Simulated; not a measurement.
Cost of a DFT run on CaSiH2O4

```yaml
crystal:
  lattice:
    - [0.0, 9.966967, 3.027053]
    - [5.638261, 0.0, 3.027053]
    - [5.638261, 9.966967, 0.0]
  atoms:
    - { symbol: Ca, position: [0.01384, 0.492894, 0.331724] }
    - { symbol: Ca, position: [0.492894, 0.01384, 0.161542] }
    - { symbol: Ca, position: [0.918276, 0.088458, 0.23616] }
    - { symbol: Ca, position: [0.088458, 0.918276, 0.757106] }
    - { symbol: Si, position: [0.409565, 0.098412, 0.72252] }
    - { symbol: Si, position: [0.098412, 0.409565, 0.769503] }
    - { symbol: Si, position: [0.52748, 0.480497, 0.840435] }
    - { symbol: Si, position: [0.480497, 0.52748, 0.151588] }
    - { symbol: H, position: [0.598353, 0.751095, 0.343793] }
    - { symbol: H, position: [0.751095, 0.598353, 0.306759] }
    - { symbol: H, position: [0.906207, 0.943241, 0.651647] }
    - { symbol: H, position: [0.943241, 0.906207, 0.498905] }
    - { symbol: H, position: [0.329849, 0.702975, 0.804607] }
    - { symbol: H, position: [0.702975, 0.329849, 0.162569] }
    - { symbol: H, position: [0.445393, 0.087431, 0.920151] }
    - { symbol: H, position: [0.087431, 0.445393, 0.547025] }
    - { symbol: O, position: [0.259302, 0.259302, 0.740698] }
    - { symbol: O, position: [0.509302, 0.509302, 0.990698] }
    - { symbol: O, position: [0.713568, 0.293332, 0.462365] }
    - { symbol: O, position: [0.293332, 0.713568, 0.530735] }
    - { symbol: O, position: [0.787635, 0.719265, 0.536432] }
    - { symbol: O, position: [0.719265, 0.787635, 0.956668] }
    - { symbol: O, position: [0.256989, 0.943407, 0.991771] }
    - { symbol: O, position: [0.943407, 0.256989, 0.807833] }
    - { symbol: O, position: [0.258229, 0.442167, 0.993011] }
    - { symbol: O, position: [0.442167, 0.258229, 0.306593] }
    - { symbol: O, position: [0.386017, 0.886935, 0.685028] }
    - { symbol: O, position: [0.886935, 0.386017, 0.04202] }
    - { symbol: O, position: [0.564972, 0.20798, 0.863983] }
    - { symbol: O, position: [0.20798, 0.564972, 0.363065] }
    - { symbol: O, position: [0.776869, 0.776869, 0.223131] }
    - { symbol: O, position: [0.026869, 0.026869, 0.473131] }
kpoints:
  mp_grid: { grid: [4, 4, 4] }
scf:
  occupations: { method: fermi_dirac, width: 0.02 }
hamiltonian:
  xc: r2scan
  pseudopotentials: { kind: paw }
output:
  forces: true
  stress: true
  populations: true
  efg:
    quadrupole_moments_barn: { Ca: -0.0408, H: 0.00285783, O: -0.02558 }
    contact_densities: true
```

```sh
dft run input.yaml --threads 1 --pin off --max-ram 2560MiB --backend cpu --events-out ev --progress --plain --runs-dir out
```

It runs on 1 thread of AMD EPYC 9R45 96-Core Processor (Zen 5) (x86_64; 44 cores open to the job, memory cap 2.5 GiB, no GPU), a shared host with a load of 0.7 a core.

Q: Estimate the wall time and the peak memory.

A: About 98 s of wall time (97 s of CPU time) and 2.2 GiB. The run holds 160 valence electrons in 112 bands, about 8635 plane waves a k-point and 18 irreducible k-points, and took 9 SCF iterations. Times on a shared host vary by tens of per cent.
